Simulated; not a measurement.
The relaxed structure here is a generated cell of MgB2: the first start was made by a random draw of sites in a space group, and the end was not matched to a known phase here, so it may be hypothetical. Known forms of MgB2 include space group No. 191.

A relaxed structure of MgB2. Space group I4/mmm (No. 139). Method: PBEsol (plane waves to 420 eV, PAW, scalar-relativistic).

```cif
data_B12Mg6
_chemical_formula_sum 'B12 Mg6'
_space_group_name_H-M_alt 'I4/mmm'
_space_group_IT_number 139
_space_group_name_Hall '-I 4 2'
_cell_length_a 4.72587
_cell_length_b 4.72587
_cell_length_c 7.35594
_cell_angle_alpha 90.000
_cell_angle_beta 90.000
_cell_angle_gamma 90.000
loop_
_atom_site_label
_atom_site_type_symbol
_atom_site_symmetry_multiplicity
_atom_site_Wyckoff_symbol
_atom_site_fract_x
_atom_site_fract_y
_atom_site_fract_z
_atom_site_occupancy
B1 B 8 f 0.25000 0.25000 0.25000 1
B2 B 4 e 0.00000 0.00000 0.12351 1
Mg1 Mg 4 c 0.00000 0.50000 0.00000 1
Mg2 Mg 2 b 0.00000 0.00000 0.50000 1
```
(The calculation used a cell of 9 atoms; values per cell refer to that cell.)

Volume per atom: 9.13 Å³
Band gap: zero (metallic)
Density of states at the Fermi level: about 0.14 states/eV/atom (0.05 eV Fermi–Dirac broadening, 14×14×14 k-mesh)
Shortest distances: B–B 1.82 Å; Mg–Mg 2.36 Å; B–Mg 2.48 Å
k-mesh: 14×14×14

Band energies at high-symmetry points (eV from the Fermi level; labels of this space group; no spin-orbit coupling), from −5 eV up to 5.0 eV:

```
point                                                                energies
-----  ----------------------------------------------------------------------
Γ                                -4.08 -3.11 -3.11 -1.70 -1.43 1.24 2.52 3.30
X       -3.15 -2.37 -2.06 -1.99 -0.28 0.46 0.64 0.93 1.30 2.08 2.81 3.30 4.28
P            -4.84 -4.84 -4.69 -1.44 -1.44 0.10 0.65 0.71 1.40 1.81 1.97 1.97
N                -4.84 -2.06 -1.86 -1.35 -0.80 -0.35 1.78 3.35 3.47 4.02 4.26
M      -4.03 -4.03 -2.24 -0.75 -0.75 -0.05 0.20 1.36 2.00 2.00 4.65 4.72 4.72
S      -4.95 -4.05 -2.54 -1.85 -1.80 -0.65 1.53 1.98 2.49 3.34 4.05 4.46 4.80
S0     -4.95 -4.05 -2.54 -1.85 -1.80 -0.65 1.53 1.98 2.49 3.34 4.05 4.46 4.80
R           -3.47 -3.47 -2.88 -1.97 -1.76 -0.88 1.27 2.27 2.87 3.38 3.51 3.75
```

No spin polarisation in the result.

The run could not lose the symmetry of its start: the end is stationary, and may be a saddle point rather than a minimum.
